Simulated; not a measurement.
# Zone-centre modes in K2InBiF6

All numbers below come from DFT PBE+D3(BJ), scalar-relativistic, plane waves, PAW. Cutoff 420 eV, Γ-centred 6×6×6 k-points, Gaussian smearing of 0.05 eV. Spin–orbit coupling is left out, which can shift energies with elements as heavy as these. No spin polarisation.

Reference structure (relaxed at this level; it needn't be the usual structure):

```
K In Bi F
1.0
     0.00000    4.80034    4.80034
     4.80034    0.00000    4.80034
     4.80034    4.80034    0.00000
K In Bi F
2 1 1 6
Direct
  0.75000 0.75000 0.75000
  0.25000 0.25000 0.25000
  0.50000 0.50000 0.50000
  0.00000 0.00000 0.00000
  0.76370 0.23630 0.23630
  0.23630 0.23630 0.76370
  0.23630 0.76370 0.76370
  0.23630 0.76370 0.23630
  0.76370 0.23630 0.76370
  0.76370 0.76370 0.23630
```

Harmonic modes by finite displacements of 0.02 Å, without the LO–TO term.

**Question.** At this geometry, is the structure stable against these modes?

**Answer.** No: 12 modes are unstable, the strongest at 104i cm⁻¹.

**Question.** List the wavenumbers in cm⁻¹.

**Answer.** 104i, 104i, 104i, 96i, 96i, 96i, 63i, 63i, 63i, 59i, 59i, 59i, 0, 0, 0, 65, 65, 65, 100, 100, 100, 149, 149, 149, 233, 233, 233, 348, 348, 417.

Cost: 1 run of about 4.4 core-minutes, on Arm Neoverse V1 (shared hosts).